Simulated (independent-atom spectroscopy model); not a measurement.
Electron backscattering and penetration of CsTi₂Cu₂Te₈

Material: CsTi₂Cu₂Te₈, density 5.451 g/cm³ (from a DFT-relaxed cell). Monte Carlo simulation with 6000 electron tracks, free-atom Dirac elastic cross sections and the Joy-Luo stopping power; no straggling, secondaries or channelling.

Beam tilt 60° from the normal.

| beam (keV) | backscatter coefficient | mean exit energy / beam energy | depth holding 99 % of tracks (nm) | median deposition depth (nm) | radius holding 90 % of exits (nm) |
| --- | --- | --- | --- | --- | --- |
| 2 | 0.53 | 0.75 | 50 | 11 | 30 |
| 3 | 0.54 | 0.76 | 88 | 20 | 53 |
| 25 | 0.59 | 0.81 | 2400 | 610 | 1300 |

Run: 0.86 s of CPU time on 1 thread of Intel(R) Xeon(R) Processor @ 2.60GHz (shared host), peak memory 0.87 GiB.
